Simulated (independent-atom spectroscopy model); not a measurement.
**X-ray fluorescence of Ce₂CrN₃**

Material: Ce₂CrN₃, density 7.532 g/cm³ (from a DFT-relaxed cell). Calculated with the Sherman equation for a thick sample under monochromatic light: primary fluorescence only, ideal detector. Only a fixed set of main lines is modelled (Kα, Kβ; from Sc Lℓ, Lη, Lα, Lβ1-4,6,15, Lγ1-3; from Gd Mα and Mβ, which are rough), and Siegbahn partners within 80 eV are merged at their weighted mean. Lines under 1 keV or 0.3 % are left out.

Conditions: 17.479 keV photons, incidence 45°, take-off 45° from the surface.

```tsv
energy (keV)	assignment	relative intensity	depth (μm)
4.289	Ce Lℓ	3.0	2.5
4.730	Ce Lη	1.5	3.2
4.838	Ce Lα1,2	100.0	3.3
5.263	Ce Lβ1	70.5	4.0
5.276	Ce Lβ4	15.0	4.0
5.363	Ce Lβ3	23.5	4.1
5.412	Cr Kα1,2	87.3	4.2
5.434	Ce Lβ6	1.1	4.3
5.613	Ce Lβ2,15	22.2	4.6
5.947	Cr Kβ1,3	5.9	2.2
6.054	Ce Lγ1	5.8	2.0
6.335	Ce Lγ2,3	3.8	1.7
```

The depth is the 1/e sampling depth of each line in this geometry.

No peak is listed for N: its lines are not excited, lie outside the range or fall under the cut.
